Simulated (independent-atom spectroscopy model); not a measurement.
Calculated: specular X-ray reflectivity by Parratt recursion with Névot-Croce roughness and Henke factors; no beam divergence or background; θ is the grazing angle of incidence, not 2θ. Photon energy 8047.8 eV (λ = 1.5406 Å).

Question: A film of C lies on Al₂O₃ (density 3.95 g/cm³, roughness 0.58 nm). What thickness, density and surface roughness give this curve?

(θ (°), log₁₀ R): (0.070, 0.00), (0.090, 0.00), (0.110, 0.00), (0.130, 0.00), (0.150, 0.00), (0.170, 0.00), (0.190, 0.00), (0.210, -0.01), (0.230, -0.03), (0.250, -0.05), (0.270, -0.04), (0.290, -0.44), (0.310, -1.08), (0.330, -0.95), (0.350, -1.56), (0.370, -2.29), (0.390, -1.51), (0.410, -1.69), (0.430, -3.02), (0.450, -2.25), (0.470, -1.91), (0.490, -2.26), (0.510, -5.55), (0.530, -2.46), (0.550, -2.25), (0.570, -2.68), (0.590, -4.51), (0.610, -2.70), (0.630, -2.54), (0.650, -2.99), (0.670, -4.50), (0.690, -2.95), (0.710, -2.79), (0.730, -3.22), (0.750, -4.71), (0.770, -3.20), (0.790, -3.01), (0.810, -3.39), (0.830, -4.92), (0.850, -3.45), (0.870, -3.21), (0.890, -3.53), (0.910, -4.94), (0.930, -3.71), (0.950, -3.40), (0.970, -3.65), (0.990, -4.83), (1.010, -3.97), (1.030, -3.59), (1.050, -3.76), (1.070, -4.72), (1.090, -4.25), (1.110, -3.77), (1.130, -3.87), (1.150, -4.64), (1.170, -4.56), (1.190, -3.96), (1.210, -3.99), (1.230, -4.59), (1.250, -4.87)

Answer: The curve was made with thickness 52.3 nm, density 2.12 g/cm³ and roughness 0.33 nm. In a fit the fringe spacing fixes the thickness, the fringe contrast the density (the film is lighter than the substrate, whose critical angle can dominate), and the decay at high angle the roughness. Three successive clear minima on this grid, from 0.99° to 1.15°, give λ/(2Δsin θ) ≈ 55 nm without a refraction correction.
